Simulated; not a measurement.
BeS:
```cif
data_Be4S4
_chemical_formula_sum 'S4 Be4'
_space_group_name_H-M_alt 'F-43m'
_space_group_IT_number 216
_space_group_name_Hall 'F -4 2 3'
_cell_length_a 4.79629
_cell_length_b 4.79629
_cell_length_c 4.79629
_cell_angle_alpha 90.000
_cell_angle_beta 90.000
_cell_angle_gamma 90.000
loop_
_atom_site_label
_atom_site_type_symbol
_atom_site_symmetry_multiplicity
_atom_site_Wyckoff_symbol
_atom_site_fract_x
_atom_site_fract_y
_atom_site_fract_z
_atom_site_occupancy
S1 S 4 c 0.25000 0.25000 0.25000 1
Be1 Be 4 a 0.00000 0.00000 0.00000 1
```
(The calculation used a cell of 2 atoms; values per cell refer to that cell.)

Relaxed with LDA.

Task: Decompose the optical modes at the zone centre into irreducible representations, and say which are infrared and Raman allowed.

Result: Point group -43m: Γ_opt = T2. Infrared: T2. Raman: T2.

Task: Assign frequencies (DFPT, plane-wave PAW LDA; without the LO–TO term).

Result: T2 593 cm⁻¹.

The cell was relaxed with LDA under the symmetry of its start; phonons on a q-mesh show no instability.

Potentials: the later of the program's two PAW sets.
